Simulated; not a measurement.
Given:

LiCl:
```
LiCl
1.0
    0.00000     2.57514     2.57514
    2.57514     0.00000     2.57514
    2.57514     2.57514     0.00000
Li Cl
1 1
Direct
  0.00000   0.00000   0.00000
  0.50000   0.50000   0.50000
```

This is the PBE-relaxed structure.

Question: All from PBE in a plane-wave PAW code, unless another level is named. Predict the hole effective mass.

Answer: 0.62, 2.1, 17 mₑ (principal values).

Question: Predict the formation energy from the elements (no fitted shifts).

Answer: -1.82 eV/atom.

Question: What about the band gap?

Answer: 6.26 eV (smallest direct gap 6.26 eV).

Question: Next, the weight of the valence-edge state by species (Voronoi cells)?

Answer: Cl 93 %, Li 7 %.

Question: Give the weight of the conduction-edge state by species (Voronoi cells).

Answer: Li 56 %, Cl 44 %.

Space group Fm-3m (rock salt). The PBE relaxation kept the symmetry of its start. The references are the lowest solids computed at this level, not always the standard phases (solids in place of the gases).

Potentials: the later of the program's two PAW sets.
